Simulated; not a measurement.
CeO₂:
```xyz
3
Lattice="1.7136 0.9893 5.1705 -1.7136 0.9893 5.1705 0.0000 -1.9787 5.1705" Properties=species:S:1:pos:R:3 pbc="T T T"
Ce     0.0000     0.0000     0.0029
O      0.0000     0.0000     3.9808
O      0.0000     0.0000     6.3578
```

Relaxed with PBE. Special points in fractions of this cell's reciprocal vectors: Γ (0.000, 0.000, 0.000); T (0.500, 0.500, 0.500); H2 (0.809, 0.191, 0.500); H0 (0.500, -0.191, 0.191); L (0.500, 0.000, 0.000); S0 (0.346, -0.346, 0.000); S2 (0.654, 0.000, 0.346); F (0.500, 0.000, 0.500).

List the band energies nearest the valence-band maximum at these points for PBE in a plane-wave PAW code.

In eV from the valence-band maximum; about four levels below and three above (degenerate sets whole), none deeper than 8.9 eV; points with the same levels are listed once.

```
k                           below                above
--  -----------------------------  -------------------
Γ   -2.47 -2.47 -2.09 -2.09 -0.04  0.78 1.58 1.67 1.67
T   -2.50 -2.50 -2.05 -2.05 -0.96  0.77 1.58 1.66 1.66
H2        -1.95 -0.84 -0.62 -0.18       1.21 1.36 1.54
L         -1.66 -1.50 -0.97 -0.09       1.22 1.30 1.52
S0        -1.98 -0.85 -0.53 -0.20       1.21 1.35 1.58
F         -1.71 -1.34 -1.07 -0.35       1.21 1.31 1.52
```

Space group R3m. The cell is a constructed one: a structure type filled with these elements; neither database checked (COD, Materials Project) lists it. It is not the phase usual at ambient conditions (space group No. 225). The cell was relaxed with PBE under the symmetry of its start; whether a distortion lowers the energy is not shown. The workflow began spin-polarised and lost its moments. The 4f shell is in the valence. No Hubbard U is applied. A crystal of weakly bound layers computed without a dispersion correction: the cell and the soft elastic constants depend strongly on that. Scalar-relativistic: spin–orbit coupling is off unless named, which matters more the heavier the elements.

Potentials: the later of the program's two PAW sets.
